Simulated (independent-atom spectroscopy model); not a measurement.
**X-ray reflectivity of ZnSe / Si**

Simulated: specular X-ray reflectivity by Parratt recursion with Névot-Croce roughness and Henke factors; no beam divergence or background; θ is the grazing angle of incidence, not 2θ. Photon energy 8047.8 eV; layers from the top.

```
layer  density (g/cm³)  thickness (nm)  roughness of its top (nm)
 ZnSe             4.67            2.56                       0.81
   Si             2.33       substrate                        0.2
```

(θ (°), log₁₀ R): (0.100, -0.01), (0.150, -0.02), (0.200, -0.04), (0.250, -0.72), (0.300, -1.17), (0.350, -1.46), (0.400, -1.68), (0.450, -1.87), (0.500, -2.03), (0.550, -2.19), (0.600, -2.33), (0.650, -2.46), (0.700, -2.60), (0.750, -2.73), (0.800, -2.86), (0.850, -2.99), (0.900, -3.12), (0.950, -3.26), (1.000, -3.39), (1.050, -3.54), (1.100, -3.68), (1.150, -3.83), (1.200, -3.99), (1.250, -4.16), (1.300, -4.33), (1.350, -4.51), (1.400, -4.70), (1.450, -4.89), (1.500, -5.08), (1.550, -5.27), (1.600, -5.42), (1.650, -5.53), (1.700, -5.58), (1.750, -5.60), (1.800, -5.59), (1.850, -5.58), (1.900, -5.57), (1.950, -5.56), (2.000, -5.57), (2.050, -5.58)

The reflectivity stays below one half from 0.25° on. Away from its ends the grid shows 1 minimum deeper than 0.02 in log₁₀ R, and log₁₀ R is -5.6 at 2.05°.
